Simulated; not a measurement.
TeO2 in space group P4_12_12 (No. 92; Te on 4a, O on 8b) under volume change, r²SCAN (plane waves, PAW), shape and atoms relaxed at each volume.

| V (Å³/atom) | E − E(relaxed) (meV/atom) | P (GPa) |
|---|---|---|
| 13.713 | … | … |
| 14.165 | 8.0 | 3.12 |
| 14.617 | 1.8 | 1.36 |
| 15.069 | 0.0 | 0.00 |
| 15.521 | 1.5 | -1.05 |
| 15.973 | 5.7 | -1.83 |
| 16.425 | … | … |

Question: Some entries are withheld; supply them.

Answer: 
- 13.713, E − E(relaxed) (meV/atom): 19.8
- 13.713, P (GPa): 5.32
- 16.425, E − E(relaxed) (meV/atom): 11.7
- 16.425, P (GPa): -2.42

Question: What does a third-order Birch–Murnaghan fit give for V₀, B₀ and B′?

Answer: V₀ = 15.07 Å³/atom, B₀ = 39.6 GPa, B′ = 7.7.

The first step of the workflow began from a Materials Project structure, measured or hypothetical; the Crystallography Open Database files this formula in space group No. 92, but the cells were not matched. Whether it is the stable phase at ambient conditions was not checked. The cell was relaxed with r²SCAN under the symmetry of its start; whether a distortion lowers the energy is not shown. Scalar-relativistic: spin–orbit coupling is off unless named, which matters more the heavier the elements.

Potentials: the later of the program's two PAW sets.
